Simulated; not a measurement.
Clean, relaxed (001) surface of NbRu, space group P4/mmm (No. 123) (top face towards +c; atoms held fixed, by place in the list: 1, 2, 3):

```yaml
crystal:
  lattice:
    - [3.02548, 0.00000, 0.00000]
    - [0.00000, 3.02548, 0.00000]
    - [0.00000, 0.00000, 25.45540]
  atoms:
    - { symbol: Ru, position: [0.50000, 0.50000, 0.33392] }
    - { symbol: Nb, position: [0.00000, 0.00000, 0.40035] }
    - { symbol: Ru, position: [0.50000, 0.50000, 0.46678] }
    - { symbol: Nb, position: [0.00000, 0.00000, 0.53253] }
    - { symbol: Ru, position: [0.50000, 0.50000, 0.60418] }
    - { symbol: Nb, position: [0.00000, 0.00000, 0.66321] }
```

Level of theory: DFT PBEsol, scalar-relativistic, plane waves, PAW. Settings: cutoff 420 eV, Γ-centred mesh 10×10×1 on the computed 6-atom cell, Gaussian smearing of 0.10 eV; no spin polarisation. A dipole correction removes the field between periodic images along c.

CO is put at the hollow (over Ru) at (0.50, 0.50) site, one adsorbate per 9.2 Å², and relaxed. E_ads counts from the clean slab and the free adsorbate (spin-polarised where it has unpaired electrons); negative means bound. Heights count from the highest slab atom after relaxation. Bonded neighbours lie within 1.25 times the sum of covalent radii (1.35 for H) and, on that scale, within 12 % of the closest. With the adsorbate the cell is lengthened along c to keep the vacuum.

(1) How strongly does it bind, and where does its anchoring atom end?

(2) How high does its anchoring atom sit over the highest slab atom, and what is the shortest contact with the surface?

(3) The clean face has a work function of 4.45 eV. How does the adsorbate change it?

(4) Does the adsorbate stay in one piece?

Each end is the local minimum or symmetric point that its start leads to.

Results:

(1) -2.14 eV; at (0.50, 0.50), 4 bonded neighbours (Nb).

(2) 1.10 Å; C–Nb 2.40 Å.

(3) By +2.33 eV.

(4) Yes.

Wall time of the runs, where recorded: PBEsol cell relaxation (2 atoms), 37 s on one thread of Arm Neoverse V2; PBEsol relaxation (5 runs, 2 to 8 atoms), 42 s to 2.2 min each on one thread (processor not recorded). Each time covers all that its run computed. Some hosts were shared, and the program was a development build.
